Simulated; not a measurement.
Input file for the unnamed code:

Unnamed-code input:
```yaml
crystal:
  lattice:
    - [-2.6587968547, 2.6587968547, 2.6587968547]
    - [2.6587968547, -2.6587968547, 2.6587968547]
    - [2.6587968547, 2.6587968547, -2.6587968547]
  atoms:
    - { symbol: K, position: [0.0, 0.0, 0.0] }
kpoints:
  mp_grid: { grid: [11, 11, 11] }
hamiltonian:
  xc: r2scan
  dispersion: d4
  pseudopotentials: { kind: paw }
scf:
  occupations: { method: gaussian, width: 0.1 }
relax:
  f_tol: 0.002
  max_steps: 60
  cell: { stress_tol: 0.004 }
output: { eigenvalues: true }
```

Output (shortened):

```
Relaxation: its limit of steps is 60 (relax.max_steps)
Pseudopotentials: kind: paw
Pseudopotential: K, paw, valence charge 9
Functional definition: r2SCAN
Crystal: 1 atoms, lattice volume = 75.182 Å³
Basis set: ecut = 500 eV, 1865 PW (Γ), exchange–correlation on 144×144×144 points (64 copies of the dense FFT grid, shifted against one another)
Bands: 9, of which v1, the nominal top of the filled ones, is band 5 counted from 1 (4 counted from 0)
Symmetry: 48 space group operations
Space group: Im-3m (ITA 229), of the structure as read, at distance tolerance 4.2e-5 Å
k-points: 56 of 1331
PAW frozen core: K, regenerated for the run's functional
Initial wavefunctions: pseudopotential atomic-orbital guess
Eigensolver: davidson
Functional: x = r2scan, c = r2scan; τ floored in thin density (d = 2e-4 eV/Å³)
SCF iter   1: F=—  HF=-1542.501768 eV  |F-HF|=—  |Δ(HF+E_count)|=         —  Δρ=2.22e-3  dr2=1.45e-3  dr2_τ=1.35e-4  ethr=1.77e-3  ⟨swp⟩=5.2  Hψ=3773  notcnv=0
all-band conjugate gradients solve this SCF's bands
preconditioner: auto → Kerker (q_TF=auto, 1.915 Å⁻¹)
SCF iter   2: F=—  HF=-1542.501668 eV  |F-HF|=—  |Δ(HF+E_count)|=   9.99e-5  Δρ=1.12e-3  dr2=3.87e-4  dr2_τ=1.99e-5  ethr=1.61e-5  ⟨swp⟩=2.5  Hψ=1370  notcnv=0  defer=18
SCF iter   3: F=—  HF=-1542.502264 eV  |F-HF|=—  |Δ(HF+E_count)|=   5.96e-4  Δρ=2.02e-4  dr2=5.02e-5  dr2_τ=4.63e-6  ethr=4.30e-6  ⟨swp⟩=2.3  Hψ=695  notcnv=0  defer=18
SCF iter   4: F=—  HF=-1542.502311 eV  |F-HF|=—  |Δ(HF+E_count)|=   4.68e-5  Δρ=7.03e-5  dr2=6.80e-6  dr2_τ=1.84e-7  ethr=5.57e-7  ⟨swp⟩=2.5  Hψ=710  notcnv=0  defer=18
SCF iter   5: F=—  HF=-1542.502313 eV  |F-HF|=—  |Δ(HF+E_count)|=   1.64e-6  Δρ=1.33e-5  dr2=1.07e-7  dr2_τ=1.33e-8  ethr=7.55e-8  ⟨swp⟩=2.6  Hψ=741  notcnv=0  defer=18
SCF iter   6: F=-1542.502313 eV  HF=-1542.502313 eV  |F-HF|=2.80e-9  |Δ(HF+E_count)|=   2.05e-7  Δρ=1.41e-6  dr2=1.28e-9  dr2_τ=8.03e-11  ethr=1.11e-9  ⟨swp⟩=6.2  Hψ=2910  notcnv=0
SCF 1 converged in 6 iterations: F = -1542.502313 eV  dr2 = 1.28e-9
relax step   1: F+E_penalty+E_count = -1542.50231288 eV  Δ(F+E_penalty+E_count) = +0.000e0 eV  max|allowed force component| = 0.000e0 eV/Å  Δτ_max = 0.0000 Å  P = +0.014 GPa  Ω = 75.182 Å³  (6 SCF iters, dr2 threshold 1.00e-7 eV, accepted)
density extrapolation: transplant  |δρ|_rms = 3.467e-3 e/Å³  SAD shift = 1.331e-4 e/Å³
Crystal: 1 atoms, lattice volume = 75.214 Å³
Basis set: ecut = 500 eV, 1961 PW (Γ), exchange–correlation on 144×144×144 points (64 copies of the dense FFT grid, shifted against one another)
Initial density: handed on by an earlier stage of this run
Initial wavefunctions: those handed on with the density
iter 1 solved again at ethr=5.83e-10 eV; its pass at ethr=3.10e-3 eV (dr2=5.24e-8 eV) is discarded
SCF iter   1: F=—  HF=-1542.502312 eV  |F-HF|=—  |Δ(HF+E_count)|=         —  Δρ=4.60e-6  dr2=2.21e-8  dr2_τ=8.43e-7  ethr=5.83e-10  ⟨swp⟩=2.0  Hψ=4146  notcnv=0
preconditioner: auto → Kerker (q_TF=auto, 1.915 Å⁻¹)
SCF iter   2: F=—  HF=-1542.502315 eV  |F-HF|=—  |Δ(HF+E_count)|=   2.59e-6  Δρ=1.80e-6  dr2=2.01e-9  dr2_τ=1.13e-9  ethr=2.46e-10  ⟨swp⟩=2.3  Hψ=778  notcnv=0
SCF iter   3: F=—  HF=-1542.502315 eV  |F-HF|=—  |Δ(HF+E_count)|=   4.53e-9  Δρ=1.17e-6  dr2=9.27e-10  dr2_τ=5.67e-11  ethr=5.55e-12  ⟨swp⟩=4.5  Hψ=1755  notcnv=0
SCF iter   4: F=-1542.502315 eV  HF=-1542.502315 eV  |F-HF|=3.64e-11  |Δ(HF+E_count)|=   1.07e-9  Δρ=3.10e-7  dr2=8.72e-11  dr2_τ=6.15e-12  ethr=5.55e-12  ⟨swp⟩=4.4  Hψ=1901  notcnv=0
SCF 2 converged in 4 iterations: F = -1542.502315 eV  dr2 = 8.72e-11
relax step   2: F+E_penalty+E_count = -1542.50231485 eV  Δ(F+E_penalty+E_count) = -1.966e-6 eV  max|allowed force component| = 0.000e0 eV/Å  Δτ_max = 0.0000 Å  P = +0.013 GPa  Ω = 75.214 Å³  energy of the carried Pulay correction = -7.270e-7 eV  (4 SCF iters, dr2 threshold 5.00e-10 eV, accepted)
density extrapolation: transplant  |δρ|_rms = 3.465e-3 e/Å³  SAD shift = 1.113e-3 e/Å³
Crystal: 1 atoms, lattice volume = 75.485 Å³
iter 1 solved again at ethr=4.22e-8 eV; its pass at ethr=3.10e-3 eV (dr2=3.80e-6 eV) is discarded
SCF iter   1: F=—  HF=-1542.502137 eV  |F-HF|=—  |Δ(HF+E_count)|=         —  Δρ=3.94e-5  dr2=1.66e-6  dr2_τ=5.87e-5  ethr=4.22e-8  ⟨swp⟩=2.0  Hψ=4144  notcnv=0
preconditioner: auto → Kerker (q_TF=auto, 1.914 Å⁻¹)
SCF iter   2: F=—  HF=-1542.502319 eV  |F-HF|=—  |Δ(HF+E_count)|=   1.82e-4  Δρ=1.19e-5  dr2=8.02e-8  dr2_τ=8.63e-8  ethr=1.85e-8  ⟨swp⟩=2.3  Hψ=780  notcnv=0
SCF iter   3: F=—  HF=-1542.502319 eV  |F-HF|=—  |Δ(HF+E_count)|=   1.64e-7  Δρ=7.77e-6  dr2=3.60e-8  dr2_τ=3.85e-9  ethr=8.91e-10  ⟨swp⟩=2.1  Hψ=761  notcnv=0
SCF iter   4: F=—  HF=-1542.502319 eV  |F-HF|=—  |Δ(HF+E_count)|=   2.24e-8  Δρ=1.74e-6  dr2=3.51e-9  dr2_τ=1.65e-10  ethr=4.00e-10  ⟨swp⟩=2.0  Hψ=706  notcnv=0
SCF iter   5: F=—  HF=-1542.502319 eV  |F-HF|=—  |Δ(HF+E_count)|=   3.56e-9  Δρ=1.41e-6  dr2=1.45e-9  dr2_τ=2.76e-10  ethr=3.90e-11  ⟨swp⟩=2.1  Hψ=710  notcnv=0
SCF iter   6: F=—  HF=-1542.502319 eV  |F-HF|=—  |Δ(HF+E_count)|=   1.73e-9  Δρ=7.07e-7  dr2=4.65e-10  dr2_τ=4.11e-11  ethr=1.62e-11  ⟨swp⟩=2.5  Hψ=705  notcnv=0
SCF iter   7: F=-1542.502319 eV  HF=-1542.502319 eV  |F-HF|=8.41e-12  |Δ(HF+E_count)|=  2.14e-10  Δρ=1.81e-7  dr2=3.07e-11  dr2_τ=3.09e-12  ethr=4.43e-12  ⟨swp⟩=3.9  Hψ=1406  notcnv=0
SCF 3 converged in 7 iterations: F = -1542.502319 eV  dr2 = 3.07e-11
relax step   3: F+E_penalty+E_count = -1542.50231930 eV  Δ(F+E_penalty+E_count) = -4.447e-6 eV  max|allowed force component| = 0.000e0 eV/Å  Δτ_max = 0.0000 Å  P =  0.000 GPa  Ω = 75.485 Å³  energy of the carried Pulay correction = -6.810e-6 eV  (7 SCF iters, dr2 threshold 3.99e-10 eV, accepted)
Crystal: 1 atoms, lattice volume = 75.485 Å³
Initial wavefunctions: pseudopotential atomic-orbital guess (no wavefunctions were taken with the density)
iter 1 solved again at ethr=1.14e-7 eV; its pass at ethr=3.10e-3 eV (dr2=1.02e-5 eV) is discarded
SCF iter   1: F=—  HF=-1542.502327 eV  |F-HF|=—  |Δ(HF+E_count)|=         —  Δρ=3.25e-6  dr2=6.27e-10  dr2_τ=2.87e-9  ethr=1.14e-7  ⟨swp⟩=3.3  Hψ=5396  notcnv=0
preconditioner: auto → Kerker (q_TF=auto, 1.914 Å⁻¹)
SCF iter   2: F=—  HF=-1542.502326 eV  |F-HF|=—  |Δ(HF+E_count)|=   1.13e-6  Δρ=1.71e-6  dr2=1.94e-10  dr2_τ=2.80e-10  ethr=6.96e-12  ⟨swp⟩=2.5  Hψ=847  notcnv=0
SCF iter   3: F=—  HF=-1542.502326 eV  |F-HF|=—  |Δ(HF+E_count)|=   9.82e-9  Δρ=1.05e-7  dr2=3.84e-12  dr2_τ=7.52e-12  ethr=2.16e-12  ⟨swp⟩=2.0  Hψ=761  notcnv=0
SCF iter   4: F=—  HF=-1542.502326 eV  |F-HF|=—  |Δ(HF+E_count)|=  3.05e-11  Δρ=4.55e-8  dr2=7.75e-13  dr2_τ=2.56e-13  ethr=4.27e-14 (applied; sched 1.00e-12)  ⟨swp⟩=2.0  Hψ=761  notcnv=0
SCF iter   5: F=-1542.502326 eV  HF=-1542.502326 eV  |F-HF|=4.55e-13  |Δ(HF+E_count)|=  4.55e-13  Δρ=4.68e-9  dr2=2.09e-14  dr2_τ=2.68e-15  ethr=1.00e-12  ⟨swp⟩=2.5  Hψ=1768  notcnv=0
SCF 4 converged in 5 iterations: F = -1542.502326 eV  dr2 = 2.09e-14
relax step   4: F+E_penalty+E_count = -1542.50232629 eV  Δ(F+E_penalty+E_count) = -6.994e-6 eV  max|allowed force component| = 0.000e0 eV/Å  Δτ_max = 0.0000 Å  P =  0.000 GPa  Ω = 75.485 Å³  stress off target by 3.79e-5 GPa  SCF on the basis re-selected at this cell (its energy is not comparable with the rows above)  (5 SCF iters)
basis re-selected at this cell: Δ(F+E_penalty+E_count) = -6.994e-6 eV, ΔP = +0.000 GPa vs the last step
SCF converged after 5 iterations
Stability not checked (too_few_readings)
Free energy (F): -1542.502326 eV
Harris-Foulkes:  -1542.502326 eV  (|F-HF|=4.55e-13)
Internal energy: -1542.499497 eV  (E = F + TS)
E sigma→0 (E₀):  -1542.500912 eV
Entropy (-TS):   -0.002829 eV (-2.829 meV/atom)
Fermi energy:    1.733345 eV
--- Per-component energies (eV) ---
  E_band       = -150.470366
  E_kinetic    = 252.182671
  E_local      = -759.640447  (includes V_loc(G=0)·N_el)
  E_nonlocal   = 12.768744
  E_hartree    = 271.115471
  E_xc         = -132.228350
  E_vxc        = -184.019245  (∫ρ·V_xc dr)
  E_paw        = -787.896213  (= ΣΔE_a)
  E_vpaw       = -25.171164  (= ΣTr[D̂ρ^β])
  E_aug_tail   = -0.000002  (compensation charges beyond the density's cutoff)
  E_vtau       = 11.178139  (kinetic-family band-sum trace: ∫τ·v_τ [+ j·A + Jᵃ·Aᵃ] dr)
  E_ewald      = -398.584811
  E_disp       = -0.020376  (pairwise vdW)
  E_core_change = -0.196185  (= ΣΔE_core)
  E_smearing   = -0.002829  (= −TS)
  E_closure    = 0.000000  (closes the sum)
  Σ components = -1542.502326   (vs F -1542.502326, Δ=0.00e0)
  [band-id]    e_kinetic+e_local+e_nonlocal+2·e_hartree+e_vxc+e_vpaw+e_augmentation_tail+e_vtau = -150.470363   (vs E_band -150.470366, Δ=2.80e-6)
--- Forces (eV/Å), atoms counted from 1 ---
  atom   1  K      0.00000000     0.00000000     0.00000000
  max |Σ_I F_I| component: 0.0 eV/Å
--- Stress (GPa, compression-positive) ---
       -0.000038       0.000000       0.000000
        0.000000      -0.000038       0.000000
        0.000000       0.000000      -0.000038
  P = ⅓ Tr σ =  0.0000 GPa ( 0.000 kbar)
  The stress holds the Pulay correction. Without it, at fixed plane waves, as pw.x and ABINIT print it: P = -0.0036 GPa
  The stress includes an estimate of the error left by incomplete SCF convergence (largest component  0.0000 GPa …
--- Band table (eV; the first three rows and the last of 56) ---
  k-point 0: bands = ["-31.8899", "-14.5634", "-14.5634", "-14.5634", "-0.5593", "6.4352", "6.4352", "6.4352", "7.3703"]
  k-point 1: bands = ["-31.8896", "-14.5686", "-14.5651", "-14.5634", "-0.4519", "6.2496", "6.2856", "6.5178", "7.1779"]
  k-point 2: bands = ["-31.8888", "-14.5825", "-14.5697", "-14.5634", "-0.1350", "5.5683", "5.9535", "6.7631", "7.1199"]
  k-point 55: bands = ["-31.8832", "-14.6093", "-14.6085", "-14.6085", "3.3556", "3.5508", "5.3988", "5.3988", "5.4326"]
  band table: 9 of 9 bands, residual norms ≤ 1.0e-3 eV
--- Relaxed structure (3 steps of the walk, 3 accepted, 1 SCFs on fresh bases) ---
  F+E_penalty+E_count = -1542.50232629 eV   max|allowed force component| = 0.000e0 eV/Å   (the final SCF, on the basis selected at the relaxed cell)
to start a new deck from the relaxed geometry:
  cell:  # Å, volume = 75.4845 Å³
    - [-2.6623552099575774, 2.6623552099575774, 2.6623552099575774]
    - [2.6623552099575774, -2.6623552099575774, 2.6623552099575774]
    - [2.6623552099575774, 2.6623552099575774, -2.6623552099575774]
  atoms:
    - { symbol: K, position: [0.0, 0.0, 0.0] }
```

Cost: about 18 core-seconds (a rough figure) on shared cores.

The cell was relaxed with r²SCAN+D4 under the symmetry of its start. The pairwise dispersion correction was not fitted to metals.

Potentials: the later of the program's two PAW sets.

The unnamed code is a plane-wave DFT program.
